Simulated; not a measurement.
RbAu:
```
CELL_PARAMETERS angstrom
      4.09622     0.00000     0.00000
      0.00000     4.09622     0.00000
      0.00000     0.00000     4.09622
ATOMIC_POSITIONS crystal
  Rb 0.50000 0.50000 0.50000
  Au 0.00000 0.00000 0.00000
```

Relaxed with r²SCAN. Special points in fractions of this cell's reciprocal vectors: Γ (0.000, 0.000, 0.000); X (0.000, 0.500, 0.000); M (0.500, 0.500, 0.000); R (0.500, 0.500, 0.500).

List the band energies nearest the valence-band maximum at these points for r²SCAN with spin–orbit coupling in a plane-wave PAW code.

In eV from the valence-band maximum; about four levels below and three above (degenerate sets whole), none deeper than 8.9 eV; points with the same levels are listed once.

| k | below | above |
|---|---|---|
| Γ | -2.38 -2.38 -2.38 -2.38 -2.06 -2.06 | 5.08 5.08 5.08 5.08 |
| X | -2.09 -2.09 -1.48 -1.48 | 0.49 0.49 5.00 5.00 |
| M | -2.00 -2.00 -1.26 -1.26 | 2.55 2.55 3.06 3.06 |
| R | -1.94 -1.94 -1.94 -1.94 0.00 0.00 | 1.41 1.41 2.12 2.12 2.12 2.12 |

Space group Pm-3m (CsCl type). The first step of the workflow began from a Materials Project structure, measured or hypothetical; the Crystallography Open Database files this formula in space group No. 221, but the cells were not matched. Its standing as an ambient phase is unchecked. The r²SCAN relaxation kept the symmetry of its start; its stability against distortions is not shown here.

Potentials: the later of the program's two PAW sets.
